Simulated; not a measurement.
**Pa3Ga (antiAuCu3 structure)**

Computed with an electronic-structure code (plane waves, PAW, 420 eV cutoff): PBEsol, scalar-relativistic, collinear spin, Γ-centred 8×8×8 mesh, 0.05 eV Gaussian smearing. The datasets are the program's generated set soft_2.

```
Pa Ga
1.0
     4.43964    0.00000    0.00000
     0.00000    4.43964    0.00000
     0.00000    0.00000    4.43964
Pa Ga
3 1
Direct
  0.00000 0.50000 0.50000
  0.50000 0.50000 0.00000
  0.50000 0.00000 0.50000
  0.00000 0.00000 0.00000
```

This is a trial structure made by placing the elements on a prototype's sites, so it needn't be the stable form.

Magnetic state: non-magnetic, site spin moments none.

Cell and atoms are those of this level's equilibrium.

The cell has space group Pm-3m (read at 0.01 Å). In it the stress is -0.01, -0.01, -0.01, 0.00, 0.00, 0.00 GPa and the largest force component 0.000 eV/Å. Each change below starts from this cell, without further relaxation. Stress is in GPa, positive in compression, in the order xx, yy, zz, yz, xz, xy; energies are counted from the cell above and are free energies with the smearing's entropy, which match forces and stress in a metal.

Q: One atom was moved along a Cartesian axis, and these forces appeared. Which atom, and about how far?
```tsv
atom	Fx (eV/Å)	Fy	Fz
Pa1	0.000	0.000	0.356
Pa2	0.000	0.000	0.021
Pa3	0.000	0.000	0.356
Ga4	0.000	0.000	-0.733
```

A: Atom 4 (Ga) is moved by 0.12 Å along z; the energy changes by 43.8 meV per cell.

Q: A single strain component, atoms carried along, gave the stress -1.08, -1.14, -1.08, 0.00, 0.00, 0.00. Which component, and about how large?

A: An engineering strain of 1 % in yy; the energy changes by 3.0 meV per cell.

Scalar-relativistic only: spin–orbit splittings of the heavy atoms' levels are missing. The starting moments died out; a magnetic state reached from other starts isn't excluded.

Cost: 3 timed runs behind this (inputs of 4 atoms) took 21 to 33 s of wall time each, on 4 threads (processor not recorded). The program was a development build.
